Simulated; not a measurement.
Input:

Y₂C:
```cif
data_CY2
_chemical_formula_sum 'C1 Y2'
_space_group_name_H-M_alt 'P 1'
_space_group_IT_number 1
_cell_length_a 3.54337
_cell_length_b 3.54337
_cell_length_c 6.19418
_cell_angle_alpha 90.000
_cell_angle_beta 90.000
_cell_angle_gamma 120.000
loop_
_space_group_symop_operation_xyz
  'x, y, z'
loop_
_atom_site_label
_atom_site_type_symbol
_atom_site_fract_x
_atom_site_fract_y
_atom_site_fract_z
_atom_site_occupancy
C1 C 0.00000 0.00000 0.00000 1
Y1 Y 0.33333 0.66667 0.21642 1
Y2 Y 0.66667 0.33333 0.78358 1
```

This is the PBEsol-relaxed structure.

Question: All from DFT-PBEsol with PAW potentials, unless another level is named. Predict the electronic character.

Answer: metallic (no gap).

Question: Give the density of states at the Fermi level.

Answer: 1.1 states/eV per atom (mean over ±0.08 eV).

Question: Predict the formation energy from the elements (no fitted shifts).

Answer: -0.30 eV/atom.

Space group P-3m1 (anti-CdI2 type). The cell is a constructed one: a structure type filled with these elements; neither database checked (COD, Materials Project) lists it. COD files the formula under space group No. 166, so this cell is another polymorph or a model. Whether it is the stable phase at ambient conditions was not checked. Symmetry was held in the PBEsol relaxation; of distortions, only those at the zone centre were tested. The run is not spin-polarised. The references are the lowest solids computed at this level, not always the standard phases. Spin–orbit coupling is left out wherever it is not named.

Potentials: the earlier of the program's two PAW sets. The files were generated under PBE; for other functionals the program regenerates the frozen cores, and for LDA and PBEsol the local potential too.
